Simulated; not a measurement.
Input file for the program:

Input:
```yaml
crystal:
  lattice:
    - [3.4609760476, 0.0, 0.0]
    - [0.0, 3.4609760476, 0.0]
    - [0.0, 0.0, 3.4609760476]
  atoms:
    - { symbol: Si, position: [0.0, 0.0, 0.0] }
    - { symbol: Ni, position: [0.0, 0.5, 0.5] }
    - { symbol: Ni, position: [0.5, 0.0, 0.5] }
    - { symbol: Ni, position: [0.5, 0.5, 0.0] }
kpoints:
  mp_grid: { grid: [12, 12, 12] }
  band_path:
    path:
      - [[0.0, 0.0, 0.0], [0.0, 0.5, 0.0], [0.5, 0.5, 0.0], [0.0, 0.0, 0.0], [0.5, 0.5, 0.5], [0.0, 0.5, 0.0]]  # Γ-X-M-Γ-R-X
      - [[0.5, 0.5, 0.5], [0.5, 0.5, 0.0]]  # R-M
    npoints: 18
basis: { xc_grid: 2 }
hamiltonian:
  xc: pbesol
  pseudopotentials: { kind: paw }
scf:
  n_extra_bands: 8
  convergence: { dr2_threshold: 0.0000000001 }
  occupations: { method: gaussian, width: 0.05 }
checkpoint: { write: metal.run }
output:
  forces: true
  stress: true
  eigenvalues: true
  cutoff_correction: 700 eV
  dos:
    e_range: [-15.0, 12.0]
    de: 0.05
    nscf_kmesh: { grid: [18, 18, 18] }
    projected: { site_lists: { cell: [Ni, Si] } }
```

Output (shortened):

```
Pseudopotential: Si, paw, valence charge 4
Pseudopotential: Ni, paw, valence charge 18
Functional definition: PBEsol
Crystal: 4 atoms, lattice volume = 41.457 Å³
Basis set: ecut = 420 eV, 799 PW (Γ), exchange–correlation on 48×48×48 points (8 copies of the dense FFT grid, shifted against one another)
Bands: 37, of which v1, the nominal top of the filled ones, is band 29 counted from 1 (28 counted from 0)
Symmetry: 48 space group operations
Space group: Pm-3m (ITA 221), of the structure as read, at distance tolerance 3.5e-5 Å
k-points: 84 of 1728
SCF iter   1: F=—  HF=-18038.552196 eV  |F-HF|=—  |Δ(HF+E_count)|=         —  Δρ=2.12e-2  dr2=9.41e-2  ethr=1.77e-3  ⟨swp⟩=5.3  Hψ=11642  notcnv=0  defer=11
preconditioner: auto → Kerker (q_TF=auto, 2.885 Å⁻¹)
SCF iter   2: F=—  HF=-18038.534346 eV  |F-HF|=—  |Δ(HF+E_count)|=   1.79e-2  Δρ=5.28e-3  dr2=6.77e-3  ethr=1.62e-4  ⟨swp⟩=2.5  Hψ=6233  notcnv=0  defer=188
SCF iter   3: F=—  HF=-18038.532824 eV  |F-HF|=—  |Δ(HF+E_count)|=   1.52e-3  Δρ=1.68e-3  dr2=1.13e-3  ethr=1.17e-5  ⟨swp⟩=1.6  Hψ=3336  notcnv=0  defer=188
SCF iter   4: F=—  HF=-18038.532394 eV  |F-HF|=—  |Δ(HF+E_count)|=   4.30e-4  Δρ=5.34e-4  dr2=1.64e-4  ethr=1.95e-6  ⟨swp⟩=2.0  Hψ=3948  notcnv=0  defer=188
SCF iter   5: F=—  HF=-18038.532353 eV  |F-HF|=—  |Δ(HF+E_count)|=   4.06e-5  Δρ=8.70e-5  dr2=7.15e-6  ethr=2.83e-7  ⟨swp⟩=2.0  Hψ=3607  notcnv=0  defer=188
SCF iter   6: F=—  HF=-18038.532352 eV  |F-HF|=—  |Δ(HF+E_count)|=   1.15e-6  Δρ=2.82e-5  dr2=1.59e-7  ethr=1.23e-8  ⟨swp⟩=2.0  Hψ=4401  notcnv=0  defer=188
SCF iter   7: F=—  HF=-18038.532355 eV  |F-HF|=—  |Δ(HF+E_count)|=   3.06e-6  Δρ=6.71e-6  dr2=1.23e-8  ethr=2.74e-10  ⟨swp⟩=2.0  Hψ=4381  notcnv=0  defer=188
SCF iter   8: F=—  HF=-18038.532355 eV  |F-HF|=—  |Δ(HF+E_count)|=   3.02e-9  Δρ=2.01e-6  dr2=1.39e-9  ethr=2.12e-11  ⟨swp⟩=2.1  Hψ=4234  notcnv=0  defer=188
SCF iter   9: F=-18038.532355 eV  HF=-18038.532355 eV  |F-HF|=4.00e-11  |Δ(HF+E_count)|=  4.91e-10  Δρ=3.83e-7  dr2=6.36e-11  ethr=1.00e-12  ⟨swp⟩=7.6  Hψ=15143  notcnv=0
SCF 1 converged in 9 iterations: F = -18038.532355 eV  dr2 = 6.36e-11
NSCF: frozen V_eff on 110 k-points
NSCF: frozen V_eff on 220 k-points
SCF converged after 9 iterations
Free energy (F): -18038.532355 eV
Harris-Foulkes:  -18038.532355 eV  (|F-HF|=4.00e-11)
Internal energy: -18038.529542 eV  (E = F + TS)
E sigma→0 (E₀):  -18038.530949 eV
Entropy (-TS):   -0.002814 eV (-0.703 meV/atom)
Estimated correction to a cutoff of 700 eV: -0.007204 eV
Fermi energy:    18.210754 eV
--- Per-component energies (eV) ---
  E_band       = -805.571034
  E_kinetic    = 900.209726
  E_local      = -11445.491185  (includes V_loc(G=0)·N_el)
  E_nonlocal   = 1933.518839
  E_hartree    = 4881.124543
  E_xc         = -313.455883
  E_vxc        = -381.943855  (∫ρ·V_xc dr)
  E_paw        = -5284.231781  (= ΣΔE_a)
  E_vpaw       = -1574.115739  (= ΣTr[D̂ρ^β])
  E_aug_tail   = 0.001462  (compensation charges beyond the density's cutoff)
  E_ewald      = -8710.828689
  E_core_change = 0.623427  (= ΣΔE_core)
  E_smearing   = -0.002814  (= −TS)
  E_closure    = 0.000000  (closes the sum)
  Σ components = -18038.532355   (vs F -18038.532355, Δ=0.00e0)
  [band-id]    e_kinetic+e_local+e_nonlocal+2·e_hartree+e_vxc+e_vpaw+e_augmentation_tail = -805.571666   (vs E_band -805.571034, Δ=-6.32e-4)
--- Forces (eV/Å), atoms counted from 1 ---
  atom   1  Si     0.00000000     0.00000000     0.00000000
  atom   2  Ni     0.00000000     0.00000000     0.00000000
  atom   3  Ni     0.00000000     0.00000000     0.00000000
  atom   4  Ni     0.00000000     0.00000000     0.00000000
  max |Σ_I F_I| component: 0.0 eV/Å
--- Stress (GPa, compression-positive) ---
        0.000155       0.000000       0.000000
        0.000000       0.000155       0.000000
        0.000000       0.000000       0.000155
  P = ⅓ Tr σ = 0.0002 GPa (0.002 kbar)
--- Band table (eV; the first three rows and the last of 84) ---
  k-point 0: bands = ["-84.7445", "-84.7011", "-84.7011", "-45.3736", "-45.3736", "-45.3736", "-45.3059", "-45.3059", "-45.3059", "-45.1247", "-45.1247", "-45.1247", "5.9132", "13.0229", "13.8715", "13.8715", "14.4254", "14.4254", "14.4254", "16.5675", …
  k-point 1: bands = ["-84.7439", "-84.7018", "-84.7011", "-45.3721", "-45.3721", "-45.3715", "-45.3064", "-45.3064", "-45.3061", "-45.1272", "-45.1258", "-45.1258", "5.9977", "13.0432", "13.7541", "13.9327", "14.4199", "14.4199", "14.4506", "16.3834", …
  k-point 2: bands = ["-84.7419", "-84.7037", "-84.7011", "-45.3677", "-45.3677", "-45.3657", "-45.3079", "-45.3079", "-45.3065", "-45.1340", "-45.1287", "-45.1287", "6.2480", "12.9475", "13.5205", "14.1095", "14.3992", "14.3992", "14.5233", "16.1100", …
  k-point 83: bands = ["-84.7154", "-84.7154", "-84.7154", "-45.4005", "-45.4005", "-45.4005", "-45.3211", "-45.2432", "-45.2432", "-45.2432", "-45.0885", "-45.0885", "9.8369", "13.6631", "13.6631", "13.6631", "14.2853", "14.2853", "14.2853", "15.8602", …
```

Cost: roughly 21 core-seconds on shared cores.

Symmetry was held in the PBEsol relaxation; of distortions, only those at the zone centre were tested. No spin polarisation was allowed.

Potentials: the later of the program's two PAW sets.

The program is a plane-wave DFT code.
